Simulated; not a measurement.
CaMg: course of a relaxation

Computed with DFT PBEsol, scalar-relativistic, plane waves, PAW. Settings: 420 eV cutoff, 12×12×12 k-mesh, Gaussian smearing of 0.10 eV, no spin polarisation.

What was changed: relaxed at 12 GPa.

Other phases may be more stable at this pressure.

Command:

```bash
dft run input.yaml --threads 1 --pin off --max-ram 1331MiB --backend cpu --events-out ev --progress --plain --runs-dir out
```

Input:

```yaml
crystal:
  lattice:
    - [3.6835239588, 0.0, 0.0]
    - [0.0, 3.6835239588, 0.0]
    - [0.0, 0.0, 3.6468280798]
  atoms:
    - { symbol: Ca, position: [0.0, 0.0, 0.5] }
    - { symbol: Mg, position: [0.5, 0.5, 0.0] }
basis:
  ecutwfc: 420
kpoints:
  mp_grid: { grid: [12, 12, 12] }
hamiltonian:
  xc: pbesol
scf:
  occupations: { method: gaussian, width: 0.1 }
output:
  forces: true
  stress: true
  eigenvalues: true
relax:
  adjacent_minimum: "off"
  f_tol: 0.008
  max_steps: 50
  cell: { stress_tol: 0.08, p_target: 12.0 }
```

F is the free energy. Steps run on the plane waves of an earlier cell, but the last one, and at times one on the way, on a freshly chosen basis, so a repeated geometry can differ a little in energy. The relaxation lowers the enthalpy F + PV at the target pressure, so F itself can rise.

Steps:

```
step F − F(1) (eV) largest force component (eV/Å) V (Å³/atom) P (GPa)
   1         0.0000                           0.000       24.741     7.65
   2         0.3107                           0.000       22.360    13.65
   3         0.2139                           0.000       22.968    11.89
   4         0.2196                           0.000       22.930    12.00
   5         0.2196                           0.000       22.930    12.00
```

Relaxed structure:

```yaml
crystal:
  lattice:
    - [3.59077, 0.00000, 0.00000]
    - [0.00000, 3.59077, 0.00000]
    - [0.00000, 0.00000, 3.55678]
  atoms:
    - { symbol: Ca, position: [0.00000, 0.00000, 0.50000] }
    - { symbol: Mg, position: [0.50000, 0.50000, 0.00000] }
```

It takes space group P4/mmm (No. 123, tetragonal). Conventional cell: a = 3.591 Å, b = 3.591 Å, c = 3.557 Å, α = 90.00°, β = 90.00°, γ = 90.00°. Around Ca (site symmetry 4/mmm) lie 8 Mg at 3.10 Å and 6 Ca at 3.56 to 3.59 Å. Around Mg (site symmetry 4/mmm) lie 8 Ca at 3.10 Å and 6 Mg at 3.56 to 3.59 Å.

The run converged. The run took about 40 core-seconds.